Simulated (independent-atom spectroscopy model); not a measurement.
# Microprobe k-ratios of KCaCl₃

Material: KCaCl₃, density 2.153 g/cm³ (from a DFT-relaxed cell). Simulated microprobe data: single-scattering Monte Carlo (8000 tracks, Dirac elastic cross sections, Joy-Luo stopping), k-ratios against notional pure-element standards, absorption on the way out, no fluorescence or Coster-Kronig feeding. H to Be give no line.

Beam 15 keV at normal incidence, take-off angle 52.5°.

```tsv
line	mass share (%)	k-ratio	k / mass fraction	escaping fraction	mean depth (nm)
K Kα	21.1	0.187	0.89	0.86	740
Ca Kα	21.6	0.195	0.90	0.86	720
Cl Kα	57.3	0.561	0.98	0.94	770
```

Run: 0.73 s of CPU time on 1 thread of Intel(R) Xeon(R) Processor @ 2.60GHz (shared host), peak memory 0.87 GiB. The time includes the standards where they had not yet been cached.
